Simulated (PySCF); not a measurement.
**C5H7N (SMILES CC1=CCN=C1): values from several kinds of calculation**

**Molecular properties.** Dipole moment: 2.27 D (PBE/def2-TZVP, PySCF) [1]. Dipole moment: 2.35 D (PBE0/def2-TZVP, PySCF) [1]. Highest occupied level: -6.00 eV (PBE/def2-TZVP, PySCF) [1]. Highest occupied level: -7.09 eV (PBE0/def2-TZVP, PySCF) [1]. Mean static polarisability: 64.7 bohr³ (PBE/def2-TZVP, PySCF) [1]. Mean static polarisability: 62.9 bohr³ (PBE0/def2-TZVP, PySCF) [1]. Orbital gap: 4.17 eV (PBE/def2-TZVP, PySCF) [1]. Orbital gap: 6.22 eV (PBE0/def2-TZVP, PySCF) [1].

[1] gas phase, geometry B3LYP-D3(BJ)/def2-SVP.

Levels differ between rows, so values are not all on one footing.
